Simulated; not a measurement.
The relaxed structure here is a generated cell of ScSi: the first start was made by placing the elements on the sites of a structure type, and the end was not matched to a known phase here, so it may be hypothetical.

One stationary structure of ScSi. Level of theory: PBE (plane waves to 420 eV, PAW, scalar-relativistic).

```xyz
8
Lattice="-1.9066 1.9066 9.9553 1.9066 -1.9066 9.9553 1.9066 1.9066 -9.9553" Properties=species:S:1:pos:R:3 pbc="T T T"
Sc     0.0000     0.0000     3.8933
Sc     0.0000     1.9066     8.8709
Sc     0.0000     1.9066     1.0844
Sc     0.0000     0.0000    16.0174
Si     1.9066     0.0000     1.7006
Si     0.0000     0.0000     6.6783
Si     0.0000     0.0000    13.2324
Si     1.9066     0.0000     8.2547
```

Question: Find the space group and the Wyckoff positions (tolerance 0.01 Å).

Answer: Space group I4₁/amd, origin choice 1 (No. 141); a = b = 3.813 Å, c = 19.911 Å, α = β = γ = 90.00°

| atom | site | symmetry | x | y | z |
|---|---|---|---|---|---|
| Sc | 8e | 2mm. | 0.0000 | 0.0000 | 0.1955 |
| Si | 8e | 2mm. | 0.0000 | 0.0000 | 0.3354 |

This is the AFLOW prototype AB_tI16_141_e_e (B_g, as in BMo).

Question: Give the shortest distances between elements (the closest pairs, up to four, under 3.6 Å).

Answer: Si–Si 2.47 Å; Sc–Si 2.77 Å; Sc–Sc 3.39 Å.

* **Volume per atom**: 18.09 Å³
* **Band gap**: no gap (metallic)
* **Density of states at the Fermi level**: about 0.71 states/eV/atom (0.05 eV Fermi–Dirac broadening, 17×17×17 k-mesh)

No spin polarisation in the result.

The run could not lose the symmetry of its start: the end is stationary, and may be a saddle point rather than a minimum.

It was reached from a disturbed copy of a C2/m (No. 12) cell, against which it lies -0.24 eV/atom.
